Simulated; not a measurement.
An input:

Input:
```yaml
crystal:
  lattice:
    - [0.0, 2.3134530278, -5.814668866]
    - [0.0, 2.3134530278, 5.814668866]
    - [4.1709750616, 0.0, 0.0]
  atoms:
    - { symbol: La, position: [0.359942979, 0.640057021, 0.0] }
    - { symbol: La, position: [0.6436918404, 0.3563081596, 0.5] }
    - { symbol: Al, position: [0.0667925528, 0.9332074472, 0.0] }
    - { symbol: Ge, position: [0.9295726278, 0.0704273722, 0.5] }
kpoints:
  mp_grid: { grid: [10, 10, 10] }
hamiltonian:
  xc: r2scan
  pseudopotentials: { kind: paw }
scf:
  occupations: { method: gaussian, width: 0.05 }
relax:
  f_tol: 0.01
  max_steps: 60
  cell: { stress_tol: 0.008 }
output: { eigenvalues: true }
```

Q: How many symmetry operations and irreducible k-points will the run report?

A: 4 operations, 186 of 1000 k-points.

Q: With a cutoff of 500 eV, how many plane waves at Γ?

A: 2875.

It took around 14 core-minutes (rough) on shared server cores.

Space group Amm2. The workflow started from a Materials Project entry (that database holds measured and hypothetical structures alike); the Crystallography Open Database copy checked does not list it. With Al and Ge taken as one species the cell has the higher symmetry Cmcm, so it may be an ordered model of a mixed-site phase. Its standing as an ambient phase is unchecked. Symmetry was held in the r²SCAN relaxation; its stability against distortions is not shown here. Spin–orbit coupling is left out wherever it is not named.

Potentials: the later of the program's two PAW sets.

The program is a plane-wave DFT code.
